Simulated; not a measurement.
Ba₂LaTaO₆ in space group C2/m (No. 12; Pearson symbol mS20) under volume change, DFT-r²SCAN with PAW potentials, shape and atoms relaxed at each volume.

| V (Å³/atom) | E − E(relaxed) (meV/atom) | P (GPa) | gap on the k-mesh (eV) |
|---|---|---|---|
| 14.731 | ? | ? | ? |
| 15.217 | 26.5 | 9.20 | 4.23 |
| 15.703 | ? | ? | ? |
| 16.188 | 0.0 | 0.00 | 4.15 |
| 16.674 | 5.6 | -3.62 | 4.08 |
| 17.160 | 21.4 | -6.71 | 4.01 |
| 17.645 | 45.8 | -9.32 | 3.93 |

Task: Complete the blanks.

Result: 
- 15.703, E − E(relaxed) (meV/atom): 6.3
- 15.703, P (GPa): 4.25
- 15.703, gap on the k-mesh (eV): 4.20
- 14.731, E − E(relaxed) (meV/atom): 62.9
- 14.731, P (GPa): 14.97
- 14.731, gap on the k-mesh (eV): 4.25

Task: What does a third-order Birch–Murnaghan fit give for V₀, B₀ and B′?

Result: V₀ = 16.19 Å³/atom, B₀ = 130 GPa, B′ = 4.2.

Task: How does the gap respond to pressure near equilibrium?

Result: dE_g/d ln V ≈ -1.8 eV, so dE_g/dP = −(dE_g/d ln V)/B₀ ≈ 14 meV/GPa (for the gap sampled on this mesh).

The workflow started from a Materials Project entry (that database holds measured and hypothetical structures alike); the Crystallography Open Database copy checked does not list it. Whether it is the stable phase at ambient conditions was not checked. The cell was relaxed with r²SCAN under the symmetry of its start; whether a distortion lowers the energy is not shown. The run is not spin-polarised. Spin–orbit coupling is left out wherever it is not named.

Potentials: the later of the program's two PAW sets.
